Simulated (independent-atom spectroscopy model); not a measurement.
Calculated: specular X-ray reflectivity by Parratt recursion with Névot-Croce roughness and Henke factors; no beam divergence or background; θ is the grazing angle of incidence, not 2θ. Photon energy 10000 eV (λ = 1.2398 Å).

Task: A film of CuO lies on Si (density 2.33 g/cm³, roughness 0.37 nm). What thickness, density and surface roughness give this curve?

(θ (°), log₁₀ R): (0.100, -0.03), (0.150, -0.06), (0.200, -0.16), (0.250, -0.34), (0.300, -0.61), (0.350, -1.04), (0.400, -1.69), (0.450, -2.55), (0.500, -2.44), (0.550, -2.21), (0.600, -2.22), (0.650, -2.39), (0.700, -2.74), (0.750, -3.30), (0.800, -3.76), (0.850, -3.40), (0.900, -3.18), (0.950, -3.15), (1.000, -3.28), (1.050, -3.56), (1.100, -4.04), (1.150, -4.52), (1.200, -4.20), (1.250, -3.93), (1.300, -3.85), (1.350, -3.93), (1.400, -4.15), (1.450, -4.55), (1.500, -5.06), (1.550, -4.93), (1.600, -4.60), (1.650, -4.47), (1.700, -4.49), (1.750, -4.65), (1.800, -4.98), (1.850, -5.46), (1.900, -5.59), (1.950, -5.25), (2.000, -5.06), (2.050, -5.03), (2.100, -5.14), (2.150, -5.39), (2.200, -5.80), (2.250, -6.14), (2.300, -5.90), (2.350, -5.66), (2.400, -5.58), (2.450, -5.63), (2.500, -5.83), (2.550, -6.16), (2.600, -6.56), (2.650, -6.53), (2.700, -6.27), (2.750, -6.14), (2.800, -6.15), (2.850, -6.29), (2.900, -6.55), (2.950, -6.93), (3.000, -7.10), (3.050, -6.90)

Result: The curve was made with thickness 9.57 nm, density 5.81 g/cm³ and roughness 0.33 nm. In a fit the fringe spacing fixes the thickness, the fringe contrast, and the critical angle where the film's is the higher one, the density, and the decay at high angle the roughness. Three successive clear minima on this grid, from 2.25° to 3°, give λ/(2Δsin θ) ≈ 9.5 nm without a refraction correction.
